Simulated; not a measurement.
Input:

Input:
```yaml
crystal:
  lattice:
    - [4.3756654437, 0.0, 0.0]
    - [-2.1878327219, 3.7894374327, 0.0]
    - [0.0, 0.0, 12.9599736218]
  atoms:
    - { symbol: K, position: [0.3333333333, 0.6666666667, 0.9991329313] }
    - { symbol: K, position: [0.6666666667, 0.3333333333, 0.4991329313] }
    - { symbol: Sn, position: [0.0, 0.0, 0.2974940422] }
    - { symbol: Sn, position: [0.0, 0.0, 0.7974940422] }
    - { symbol: Sb, position: [0.3333333333, 0.6666666667, 0.6878630266] }
    - { symbol: Sb, position: [0.6666666667, 0.3333333333, 0.1878630266] }
kpoints:
  mp_grid: { grid: [7, 7, 3] }
basis: { xc_grid: 2 }
hamiltonian:
  xc: pbesol
  pseudopotentials: { kind: paw }
scf:
  occupations: { method: gaussian, width: 0.01 }
relax:
  f_tol: 0.002
  max_steps: 60
  cell: { stress_tol: 0.004 }
output: { eigenvalues: true }
```

Output (shortened):

```
Pseudopotential: K, paw, valence charge 9
Pseudopotential: Sn, paw, valence charge 14
Pseudopotential: Sb, paw, valence charge 15
Functional definition: PBEsol
Crystal: 6 atoms, lattice volume = 214.893 Å³
Basis set: ecut = 420 eV, 4213 PW (Γ), exchange–correlation on 60×60×180 points (8 copies of the dense FFT grid, shifted against one another)
Bands: 46, of which v1, the nominal top of the filled ones, is band 38 counted from 1 (37 counted from 0)
Symmetry: 12 space group operations
Space group: P63mc (ITA 186), of the structure as read, at distance tolerance 6.0e-5 Å
k-points: 16 of 147 (time reversal used)
SCF 1 converged in 7 iterations: F = -27749.742848 eV  dr2 = 1.97e-8
relax step   1: F+E_penalty+E_count = -27749.74284844 eV  Δ(F+E_penalty+E_count) = +0.000e0 eV  max|allowed force component| = 1.563e-2 eV/Å  Δτ_max = 0.0000 Å  P = -0.031 GPa  Ω = 214.893 Å³  (7 SCF iters, dr2 threshold 1.00e-7 eV, accepted)
Crystal: 6 atoms, lattice volume = 214.571 Å³
Basis set: ecut = 420 eV, 4189 PW (Γ), exchange–correlation on 60×60×180 points (8 copies of the dense FFT grid, shifted against one another)
SCF 2 converged in 5 iterations: F = -27749.743001 eV  dr2 = 1.06e-8
relax step   2: F+E_penalty+E_count = -27749.74300055 eV  Δ(F+E_penalty+E_count) = -1.521e-4 eV  max|allowed force component| = 2.436e-2 eV/Å  Δτ_max = 0.0038 Å  P = -0.032 GPa  Ω = 214.571 Å³  energy of the carried Pulay correction = +3.534e-5 eV  (5 SCF …
Crystal: 6 atoms, lattice volume = 214.556 Å³
SCF 3 converged in 4 iterations: F = -27749.743086 eV  dr2 = 1.30e-8
relax step   3: F+E_penalty+E_count = -27749.74308565 eV  Δ(F+E_penalty+E_count) = -8.510e-5 eV  max|allowed force component| = 5.233e-3 eV/Å  Δτ_max = 0.0015 Å  P = -0.008 GPa  Ω = 214.556 Å³  energy of the carried Pulay correction = +3.706e-5 eV  (4 SCF …
Crystal: 6 atoms, lattice volume = 214.515 Å³
SCF 4 converged in 5 iterations: F = -27749.743101 eV  dr2 = 2.14e-10
relax step   4: F+E_penalty+E_count = -27749.74310083 eV  Δ(F+E_penalty+E_count) = -1.518e-5 eV  max|allowed force component| = 6.268e-4 eV/Å  Δτ_max = 0.0004 Å  P = +0.003 GPa  Ω = 214.515 Å³  energy of the carried Pulay correction = +4.151e-5 eV  (5 SCF …
Crystal: 6 atoms, lattice volume = 214.520 Å³
SCF 5 converged in 5 iterations: F = -27749.743103 eV  dr2 = 9.72e-11
relax step   5: F+E_penalty+E_count = -27749.74310310 eV  Δ(F+E_penalty+E_count) = -2.265e-6 eV  max|allowed force component| = 2.494e-4 eV/Å  Δτ_max = 0.0002 Å  P = +0.004 GPa  Ω = 214.520 Å³  energy of the carried Pulay correction = +4.100e-5 eV  (5 SCF …
Crystal: 6 atoms, lattice volume = 214.561 Å³
SCF 6 converged in 5 iterations: F = -27749.743100 eV  dr2 = 7.66e-11
relax step   6: F+E_penalty+E_count = -27749.74309951 eV  Δ(F+E_penalty+E_count) = +3.585e-6 eV  max|allowed force component| = 3.354e-5 eV/Å  Δτ_max = 0.0001 Å  P = +0.000 GPa  Ω = 214.561 Å³  energy of the carried Pulay correction = +3.650e-5 eV  (5 SCF …
Crystal: 6 atoms, lattice volume = 214.561 Å³
SCF 7 converged in 6 iterations: F = -27749.743055 eV  dr2 = 1.31e-13
relax step   7: F+E_penalty+E_count = -27749.74305463 eV  Δ(F+E_penalty+E_count) = +4.488e-5 eV  max|allowed force component| = 3.101e-5 eV/Å  Δτ_max = 0.0000 Å  P = +0.000 GPa  Ω = 214.561 Å³  stress off target by 3.72e-4 GPa  SCF on the basis re-selected at …
SCF converged after 6 iterations
Stability not checked: this state was not tested for a lower state beside it, because too few of the mixer's solves of this state at the end of the SCF gave a …
Free energy (F): -27749.743055 eV
Harris-Foulkes:  -27749.743055 eV  (|F-HF|=7.28e-12)
Internal energy: -27749.743055 eV  (E = F + TS)
E sigma→0 (E₀):  -27749.743055 eV
Fermi energy:    6.762177 eV
--- Per-component energies (eV) ---
  E_band       = -880.901631
  E_kinetic    = 1297.752459
  E_local      = -7597.005991  (includes V_loc(G=0)·N_el)
  E_nonlocal   = 695.645000
  E_hartree    = 3598.068493
  E_xc         = -1299.855081
  E_vxc        = -713.766902  (∫ρ·V_xc dr)
  E_paw        = -18654.776635  (= ΣΔE_a)
  E_vpaw       = -1759.663180  (= ΣTr[D̂ρ^β])
  E_aug_tail   = -0.000011  (compensation charges beyond the density's cutoff)
  E_ewald      = -5791.020452
  E_core_change = 1.449164  (= ΣΔE_core)
  E_smearing   =  0.000000  (= −TS)
  E_closure    = 0.000000  (closes the sum)
  Σ components = -27749.743055   (vs F -27749.743055, Δ=0.00e0)
--- Forces (eV/Å), atoms counted from 1 ---
  atom   1  K      0.00000000     0.00000000    -0.00003106
  atom   2  K      0.00000000     0.00000000    -0.00003106
  atom   3  Sn     0.00000000     0.00000000     0.00000561
  atom   4  Sn     0.00000000     0.00000000     0.00000561
  atom   5  Sb     0.00000000     0.00000000     0.00002530
  atom   6  Sb     0.00000000     0.00000000     0.00002530
  max |Σ_I F_I| component: 3.12e-7 eV/Å
--- Stress (GPa, compression-positive) ---
        0.000205       0.000000       0.000000
        0.000000       0.000205       0.000000
        0.000000       0.000000       0.000372
  P = ⅓ Tr σ = 0.0003 GPa (0.003 kbar)
--- Band table (eV; the first three rows and the last of 16) ---
  k-point 0: bands = ["-24.3067", "-24.3067", "-21.9971", "-21.9971", "-21.9971", "-21.9971", "-21.9563", "-21.9563", "-21.9563", "-21.9563", "-21.9371", "-21.9371", "-14.6928", "-14.6928", "-14.6928", "-14.6928", "-14.6428", "-14.6428", "-14.6428", …
  k-point 1: bands = ["-24.3067", "-24.3067", "-21.9971", "-21.9971", "-21.9971", "-21.9971", "-21.9563", "-21.9563", "-21.9563", "-21.9563", "-21.9371", "-21.9371", "-14.6928", "-14.6928", "-14.6928", "-14.6928", "-14.6428", "-14.6428", "-14.6428", …
  k-point 2: bands = ["-24.3053", "-24.3052", "-21.9970", "-21.9970", "-21.9964", "-21.9964", "-21.9565", "-21.9565", "-21.9563", "-21.9563", "-21.9367", "-21.9367", "-14.6942", "-14.6942", "-14.6905", "-14.6905", "-14.6445", "-14.6445", "-14.6433", …
  k-point 15: bands = ["-24.2984", "-24.2984", "-21.9952", "-21.9952", "-21.9940", "-21.9940", "-21.9568", "-21.9568", "-21.9564", "-21.9564", "-21.9348", "-21.9348", "-14.6976", "-14.6976", "-14.6838", "-14.6838", "-14.6498", "-14.6497", "-14.6475", …
--- Relaxed structure (6 steps of the walk, 6 accepted, 1 SCFs on fresh bases) ---
  F+E_penalty+E_count = -27749.74305463 eV   max|allowed force component| = 3.101e-5 eV/Å   (the final SCF, on the basis selected at the relaxed cell)
  cell:  # Å, volume = 214.5606 Å³
    - [4.368492905373755, 2.8820186551542824e-11, 0.0]
    - [-2.184246452711837, 3.7832258322913526, 0.0]
    - [0.0, 0.0, 12.982431996874185]
  atoms:
    - { symbol: K, position: [0.3333333333333333, 0.6666666666666666, 0.999018538881299] }
    - { symbol: K, position: [0.6666666666666667, 0.33333333333333337, 0.49901853888129877] }
    - { symbol: Sn, position: [0.0, 0.0, 0.2976416579227923] }
    - { symbol: Sn, position: [0.0, 0.0, 0.7976416579227924] }
    - { symbol: Sb, position: [0.3333333333333333, 0.6666666666666666, 0.6878298032959089] }
    - { symbol: Sb, position: [0.6666666666666667, 0.33333333333333337, 0.18782980329590904] }
```

Cost: roughly 60 core-seconds on shared cores.

Space group P6_3mc. The workflow started from a Materials Project entry (that database holds measured and hypothetical structures alike); the Crystallography Open Database files this formula in space group No. 186, but the cells were not matched. Whether it is the stable phase at ambient conditions was not checked. The cell was relaxed with PBEsol under the symmetry of its start; whether a distortion lowers the energy is not shown. Spin–orbit coupling is left out wherever it is not named.

Potentials: the later of the program's two PAW sets.

The program is a plane-wave DFT code.
